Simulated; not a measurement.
# Alloying SiNi2 with Ru

Computed with DFT PBEsol, scalar-relativistic, plane waves, PAW.

Reference structure (relaxed):

```xyz
12
Lattice="-1.9342 3.3502 0.0000 0.0000 0.0000 4.9170 5.8027 3.3502 0.0000" Properties=species:S:1:pos:R:3 pbc="T T T"
Si    0.0000    2.2335    3.6877
Si    1.9342    5.5836    3.6877
Si    1.9342    1.1167    1.2292
Si    3.8685    4.4669    1.2292
Ni    1.9342    3.3502    0.0000
Ni    0.0000    0.0000    0.0000
Ni    1.9342    3.3502    2.4585
Ni    0.0000    0.0000    2.4585
Ni    0.0000    2.2335    1.2292
Ni    1.9342    5.5836    1.2292
Ni    1.9342    1.1167    3.6877
Ni    3.8685    4.4669    3.6877
```

Ru takes some of the 4 Si sites (atoms counted from 1 in the order above); cell and atoms are relaxed within the symmetry of each ordered start. The mixing energy is per mixed site over the two end members in this structure and cell, which needn't be the stable phases, so a gain doesn't show that the mixture is stable. These are small ordered cells, not random alloys.

Starting moments were lost in some runs.

**Question.** Give the relaxed cell with Ru on sites 2 3.

**Answer.**
```xyz
12
Lattice="-2.0086 3.4789 0.0000 0.0000 0.0000 4.8738 5.9366 3.4275 0.0000" Properties=species:S:1:pos:R:3 pbc="T T T"
Si    0.0804    2.3657    3.6554
Ru    1.9489    5.7637    3.6554
Ru    1.9792    1.1427    1.2185
Si    3.8477    4.5408    1.2185
Ni    1.9640    3.4532    0.0000
Ni    0.0000    0.0000    0.0000
Ni    1.9640    3.4532    2.4369
Ni    0.0000    0.0000    2.4369
Ni   -0.1738    2.2189    1.2185
Ni    2.0256    5.8080    1.2185
Ni    1.9025    1.0984    3.6554
Ni    4.1019    4.6875    3.6554
```
Mixing energy 106.7 meV/site, space group Pmma (51).

Cost: of two of the runs behind this (PBEsol cell relaxation; inputs of 12 atoms), the shorter took 2.4 min of wall time and the longer 16 min, on 2 threads of Arm Neoverse V2 or Intel Xeon 6975P-C (Granite Rapids). Launch command: `dft run input.yaml --threads 2 --pin off --max-ram 5120MiB --backend cpu --events-out ev --progress --plain --runs-dir out`. The hosts were shared, so the times are rough. The program was a development build.
